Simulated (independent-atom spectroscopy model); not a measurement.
Calculated for a thin film: kinematic factor at the mean atomic weight, Rutherford cross section in the laboratory frame with L'Ecuyer screening, area = atoms × cross section. Energy loss, isotope splitting and nuclear resonances are left out, resolution is ideal, and atoms about as light as the ion give no peak. Conditions: 0.2 MeV ¹H ions, scattering angle 165°.

Question: Which composition gives this spectrum?

```csv
energy (keV),relative intensity
176.8,27.6
188.2,38.3
193.2,100.0
```

In this model the signal per atom, relative to the largest, is 0.110 for the peak at 176.8, 0.383 for the peak at 188.2, 1.00 for the peak at 193.2.

A. ZnIn₂S₄
B. Zn₃In₂S₆
C. Zn₂In₂S₃
D. Zn₂In₂S₅

Answer: D. Assignments: 176.8 S, 188.2 Zn, 193.2 In. Intensity over signal per atom gives S 27.6/0.110 ≈ 250, Zn 38.3/0.383 ≈ 100, In 100.0/1.00 ≈ 100, in the ratio 5 : 2 : 2.
